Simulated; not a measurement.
Question: Each is relaxed and computed with r²SCAN (plane waves, PAW). Which is the only metal?
A) InP, wurtzite
B) InGaP2, R3m (In on 3a, Ga on 3a, P on 3a, P on 3a)
C) GaP, P4_2/mmc (Ga on 2c, P on 2e)
D) Ga2AsP, R3m (Ga on 3a, Ga on 3a, P on 3a, As on 3a)

Answer: C, GaP, P4_2/mmc (Ga on 2c, P on 2e). GaP: metal; Ga2AsP: gap 1.46 eV (direct); InGaP2: gap 1.09 eV (direct); InP: gap 1.10 eV (direct). Constructed cells (a structure type filled with these elements, in neither database checked): GaP, P4_2/mmc (Ga on 2c, P on 2e). Not the usual ambient phase: GaP, P4_2/mmc (Ga on 2c, P on 2e); InP, wurtzite. Standing as an ambient phase not checked: Ga2AsP, R3m (Ga on 3a, Ga on 3a, P on 3a, As on 3a); InGaP2, R3m (In on 3a, Ga on 3a, P on 3a, P on 3a). Perhaps ordered models of mixed-site phases: Ga2AsP, R3m (Ga on 3a, Ga on 3a, P on 3a, As on 3a); InGaP2, R3m (In on 3a, Ga on 3a, P on 3a, P on 3a). All cells were relaxed under the symmetry of their starts (and spin orders); stability against distortions was not tested throughout. Scalar-relativistic: spin–orbit coupling is off unless named, which matters more the heavier the elements.

Potentials: the later of the program's two PAW sets.
